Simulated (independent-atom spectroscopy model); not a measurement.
Calculated: specular X-ray reflectivity by Parratt recursion with Névot-Croce roughness and Henke factors; no beam divergence or background; θ is the grazing angle of incidence, not 2θ. Photon energy 10000 eV (λ = 1.2398 Å).

Task: A film of SiO₂ lies on InP (density 4.81 g/cm³, roughness 0.21 nm). What thickness, density and surface roughness give this curve?

(θ (°), log₁₀ R): (0.100, -0.01), (0.150, -0.01), (0.200, -0.09), (0.250, -0.64), (0.300, -1.23), (0.350, -2.13), (0.400, -2.99), (0.450, -2.35), (0.500, -2.43), (0.550, -2.97), (0.600, -4.30), (0.650, -3.31), (0.700, -3.12), (0.750, -3.39), (0.800, -4.25), (0.850, -4.24), (0.900, -3.74), (0.950, -3.78), (1.000, -4.24), (1.050, -4.99), (1.100, -4.38), (1.150, -4.19), (1.200, -4.39), (1.250, -4.97), (1.300, -5.03), (1.350, -4.66), (1.400, -4.65), (1.450, -4.97), (1.500, -5.38), (1.550, -5.15), (1.600, -4.99), (1.650, -5.11), (1.700, -5.44), (1.750, -5.54), (1.800, -5.36), (1.850, -5.35), (1.900, -5.53), (1.950, -5.75), (2.000, -5.71), (2.050, -5.63)

Result: The curve was made with thickness 15.5 nm, density 1.99 g/cm³ and roughness 0.58 nm. In a fit the fringe spacing fixes the thickness, the fringe contrast the density (the film is lighter than the substrate, whose critical angle can dominate), and the decay at high angle the roughness. Three successive clear minima on this grid, from 1.5° to 1.95°, give λ/(2Δsin θ) ≈ 16 nm without a refraction correction.
